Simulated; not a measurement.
Data:

LiF:
```cif
data_F4Li4
_chemical_formula_sum 'Li4 F4'
_space_group_name_H-M_alt 'Fm-3m'
_space_group_IT_number 225
_space_group_name_Hall '-F 4 2 3'
_cell_length_a 4.00814
_cell_length_b 4.00814
_cell_length_c 4.00814
_cell_angle_alpha 90.000
_cell_angle_beta 90.000
_cell_angle_gamma 90.000
loop_
_atom_site_label
_atom_site_type_symbol
_atom_site_symmetry_multiplicity
_atom_site_Wyckoff_symbol
_atom_site_fract_x
_atom_site_fract_y
_atom_site_fract_z
_atom_site_occupancy
Li1 Li 4 a 0.00000 0.00000 0.00000 1
F1 F 4 b 0.50000 0.50000 0.50000 1
```
(The calculation used a cell of 2 atoms; values per cell refer to that cell.)

This is the PBEsol-relaxed structure.

**Question.** All from plane-wave PAW PBEsol, unless another level is named. Predict the electronic dielectric constant ε∞ (DFPT).

**Answer.** 2.09.

**Question.** Next, the Born charges (a third of the trace)?

**Answer.** Li +1.05, F -1.05 e.

Symmetry was held in the PBEsol relaxation.

Potentials: the later of the program's two PAW sets.
